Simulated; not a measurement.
AlN (rock salt, space group No. 225), PBE (plane waves, PAW). The conduction-band minimum lies at X, with 3 equivalent valleys. Second derivatives d²E/dk² of the lowest band at one valley (eV·Å²), along Cartesian directions:

```json
[
 {"direction": "[100]", "d²E/dk²": "13.22"},
 {"direction": "[010]", "d²E/dk²": "22.98"},
 {"direction": "[001]", "d²E/dk²": "22.98"},
 {"direction": "[110]", "d²E/dk²": "18.10"},
 {"direction": "[101]", "d²E/dk²": "18.10"},
 {"direction": "[011]", "d²E/dk²": "22.93"}
]
```

**Question.** Find the principal effective masses, the density-of-states mass and the conductivity mass.

**Answer.** Off-diagonal terms follow from H_xy = H[110] − (H_xx + H_yy)/2, and m*/mₑ = 7.620 eV·Å² over each eigenvalue: 0.33, 0.33, 0.58. One valley's DOS mass (m₁m₂m₃)^(1/3) = 0.40, conductivity mass 3/(Σ 1/mᵢ) = 0.39 mₑ.

**Question.** What effective density of states Nc follows at 300 K for parabolic valleys?

**Answer.** Nc = 2.509e19 × 3 × (0.40)^(3/2) ≈ 1.9e19 cm⁻³.

**Question.** With the computed static dielectric constant 19.8 (mean of the diagonal), estimate a hydrogenic donor's binding energy and radius.

**Answer.** E = 13.606 eV × 0.39/19.8² ≈ 14 meV; a = 0.529 Å × ε/m* ≈ 27 Å. Semilocal masses tend to be too small where the gap is.

**Question.** With ε∞ = 5.19 and ω_LO = 860 cm⁻¹, what Fröhlich coupling constant follows?

**Answer.** α = (1/ε∞ − 1/ε0) √(m* × 13.606 eV/ħω_LO) = 1.0.

Space group Fm-3m (rock salt). This is a known high-pressure phase of the composition, computed here at zero pressure and temperature. The PBE relaxation kept the symmetry of its start; phonons on a q-mesh show no instability.

Potentials: the later of the program's two PAW sets.
